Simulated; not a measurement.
MgMnO3:
```
MgMnO3
1.0
    2.46555     1.42349     4.56887
   -2.46555     1.42349     4.56887
    0.00000    -2.84698     4.56887
Mg Mn O
2 2 6
Direct
  0.14088   0.14088   0.14088
  0.85912   0.85912   0.85912
  0.34205   0.34205   0.34205
  0.65795   0.65795   0.65795
  0.06027   0.71984   0.45280
  0.93973   0.28016   0.54720
  0.45280   0.06027   0.71984
  0.54720   0.93973   0.28016
  0.71984   0.45280   0.06027
  0.28016   0.54720   0.93973
```
The run started spin-polarised and ended ferromagnetic.

Relaxed with r²SCAN.

Give charges, moments and volumes of the independent atoms from Bader basins, r²SCAN in a plane-wave PAW code.



```json
[
 {"atom": "Mg1", "moment (μB)": "0.01", "Bader charge (e)": "+1.76", "Bader volume (Å³)": "4.6"},
 {"atom": "Mn3", "moment (μB)": "2.82", "Bader charge (e)": "+1.99", "Bader volume (Å³)": "6.6"},
 {"atom": "O5", "moment (μB)": "0.06", "Bader charge (e)": "-1.25", "Bader volume (Å³)": "12.3"}
]
```

Space group R-3. The workflow started from a Materials Project entry (that database holds measured and hypothetical structures alike); the Crystallography Open Database copy checked does not list it. Its standing as an ambient phase is unchecked. Symmetry was held in the r²SCAN relaxation; its stability against distortions is not shown here. The final state is ferromagnetic, chosen from 4 collinear starts compared on coarse meshes (near-ties went to the first; two antiferromagnetic orders came out marginally lower), not a proven ground state. Other orbital occupations within this spin state were not tried. No Hubbard U is applied.

Potentials: the later of the program's two PAW sets.
